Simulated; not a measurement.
C as the six-layer (6H) hexagonal polytype of diamond, space group P6_3/mmc (No. 194; C on 4f, C on 4f, C on 4e), at seven volumes, r²SCAN in a plane-wave PAW code, shape and atoms relaxed at each. One row is withheld.

```
V (Å³/atom)  P (GPa)  gap on the k-mesh (eV)
-----------  -------  ----------------------
5.137          50.49                    4.92
5.306              ?                       ?
5.475          14.53                    4.75
5.645           0.01                    4.67
5.814         -12.62                    4.59
5.983         -23.59                    4.52
6.153         -33.13                    4.44
```

Task: Fit the shown pressures and predict the withheld one.

Result: P = (3/2)B₀(x^(7/2) − x^(5/2))[1 + (3/4)(B′ − 4)(x − 1)] with x = (V₀/V)^(2/3). Least squares on the six rows gives V₀ = 5.645 Å³/atom, B₀ = 451 GPa, B′ = 3.68. At V = 5.306, x = 1.0422 and P = 31.30 GPa. The run itself gave 31.25 GPa.

Task: Do the same for the gap.

Result: A parabola in y = ln(V/V₀) gives E_g = 4.67 + (-2.6)y + (0)y² eV; at y = -0.0619 that is 4.83 eV. The run gave 4.83 eV.

The first step of the workflow began from a Materials Project structure, measured or hypothetical. It is a stacking of fourfold-bonded diamond layers, not graphite, which shares this space group. The r²SCAN relaxation kept the symmetry of its start; phonons on a q-mesh show no instability.

Potentials: the later of the program's two PAW sets.
